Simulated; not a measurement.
NbAu$_{2}$:
```
CELL_PARAMETERS angstrom
      4.69077     0.00000     0.00000
     -2.34538     4.06233     0.00000
      0.00000     0.00000     2.76154
ATOMIC_POSITIONS crystal
  Au 0.33333 0.66667 0.50000
  Au 0.66667 0.33333 0.50000
  Nb 0.00000 0.00000 0.00000
```

Relaxed with PBE. Special points in fractions of this cell's reciprocal vectors: Γ (0.000, 0.000, 0.000); M (0.500, 0.000, 0.000); K (0.333, 0.333, 0.000); A (0.000, 0.000, 0.500); L (0.500, 0.000, 0.500); H (0.333, 0.333, 0.500).

### Question
List the band energies nearest the Fermi level at these points for DFT-PBE with PAW potentials.

### Answer
In eV from the Fermi level; about four levels below and three above (degenerate sets whole), none deeper than 8.9 eV; points with the same levels are listed once.

```tsv
k	below	above
Γ	-3.28 -3.28 -2.34 -2.07 -2.07	2.61 2.65 2.65
M	-3.04 -2.80 -2.19 -0.65	0.52 0.63 2.35
K	-3.68 -2.97 -2.88 -1.91	0.49 0.49 2.56 2.56
A	-4.84 -4.84 -3.24 -1.88	0.07 0.07 0.32
L	-3.08 -2.30 -1.05 -0.87	0.50 0.84 1.17
H	-1.01 -1.01 -0.83 -0.83	1.38 2.71 3.64 3.64
```

Space group P6/mmm. The workflow started from an entry of the Crystallography Open Database (COD). Whether it is the stable phase at ambient conditions was not checked. The cell was relaxed with PBE under the symmetry of its start; whether a distortion lowers the energy is not shown. The run is not spin-polarised. Spin–orbit coupling is left out wherever it is not named.

Potentials: the later of the program's two PAW sets.
